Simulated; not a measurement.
CdF₂ (fluorite, Fm-3m) at seven volumes, plane-wave PAW PBEsol, scaled uniformly. One row is withheld.

| V (Å³/atom) | P (GPa) | gap on the k-mesh (eV) |
|---|---|---|
| 11.835 | 12.83 | 3.30 |
| 12.225 | ? | ? |
| 12.615 | 3.55 | 3.08 |
| 13.005 | 0.00 | 2.97 |
| 13.395 | -2.98 | 2.87 |
| 13.785 | -5.48 | 2.77 |
| 14.176 | -7.57 | 2.68 |

Q: Fit the shown pressures and predict the withheld one.

A: P = (3/2)B₀(x^(7/2) − x^(5/2))[1 + (3/4)(B′ − 4)(x − 1)] with x = (V₀/V)^(2/3). Least squares on the six rows gives V₀ = 13.005 Å³/atom, B₀ = 108 GPa, B′ = 4.85. At V = 12.225, x = 1.0421 and P = 7.76 GPa. The run itself gave 7.78 GPa.

Q: Do the same for the gap.

A: A parabola in y = ln(V/V₀), fitted to the six shown gaps, gives 3.19 eV at y = -0.0619. The run gave 3.19 eV.

The PBEsol relaxation kept the symmetry of its start. Scalar-relativistic: spin–orbit coupling is off unless named, which matters more the heavier the elements.

Potentials: the later of the program's two PAW sets.
